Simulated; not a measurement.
A: CsSnBr3 (cubic perovskite), a = b = c = 5.896 Å, α = β = γ = 90.00°
B: Cs2SnI6 (K2PtCl6 type, space group Fm-3m), a = b = c = 12.0331 Å, α = β = γ = 90.00°
C: SrO (rock salt), a = b = c = 5.195 Å, α = β = γ = 90.00°
D: CoO (rock salt), a = b = c = 4.2478 Å, α = β = γ = 90.00°
E: BaF₂ (fluorite), a = b = c = 6.2464 Å, α = β = γ = 90.00°

Scan: energy against volume (even scaling of the relaxed cell, symmetry kept). All come from one method, each on a k mesh of its own. All were relaxed with their symmetry unable to fall. CoO is run spin-polarised and with no Hubbard U; the real compound is an antiferromagnetic insulator, a state that this run doesn't describe. CsSnBr3 is held in its cubic perovskite phase, which is known from about room temperature upwards; on cooling the real compound distorts. Relaxed CoO ends ferromagnetic. Spin-orbit coupling is left out. The relaxed volume of Cs2SnI6 is well above the measured one; the method has no dispersion term. The magnetic order is the one the run started from; other orders were not tried. (This holds for the magnetic or f-shell members.)

Task: Order them by bulk modulus (fitted) (lowest first) at the level PBE (plane waves to 420 eV, PAW, scalar-relativistic).

Result: B (7.0 GPa), A (19.2 GPa), E (53.9 GPa), C (84.5 GPa), D (165 GPa)

(A scan under strain: stresses follow from slopes of the energy per volume, elastic moduli from its curvatures.)
